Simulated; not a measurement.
Mg₂H₆Os in space group Fm-3m (No. 225; Mg on 8c, H on 24e, Os on 4a), DFT-PBEsol with PAW potentials. The conduction-band minimum lies on the Γ–X line, 83 % of the way from Γ, with 6 equivalent valleys. Second derivatives d²E/dk² of the lowest band at one valley (eV·Å²), along Cartesian directions:

```tsv
direction	d²E/dk²
[100]	3.214
[010]	14.43
[001]	14.43
[110]	8.821
[101]	8.821
[011]	14.43
```

Find the principal effective masses, the density-of-states mass and the conductivity mass.

Off-diagonal terms follow from H_xy = H[110] − (H_xx + H_yy)/2, and m*/mₑ = 7.620 eV·Å² over each eigenvalue: 0.53, 0.53, 2.4. One valley's DOS mass (m₁m₂m₃)^(1/3) = 0.87, conductivity mass 3/(Σ 1/mᵢ) = 0.71 mₑ.

What effective density of states Nc follows at 300 K for parabolic valleys?

Nc = 2.509e19 × 6 × (0.87)^(3/2) ≈ 1.2e20 cm⁻³.

The first step of the workflow began from a Materials Project structure, measured or hypothetical; the Crystallography Open Database copy checked does not list it. Its standing as an ambient phase is unchecked. The cell was relaxed with PBEsol under the symmetry of its start; its stability against distortions is not shown here. No spin polarisation was allowed. Scalar-relativistic: spin–orbit coupling is off unless named, which matters more the heavier the elements.

Potentials: the later of the program's two PAW sets.

Edges and masses are those of Kohn–Sham bands, whose gap is no quasiparticle gap.
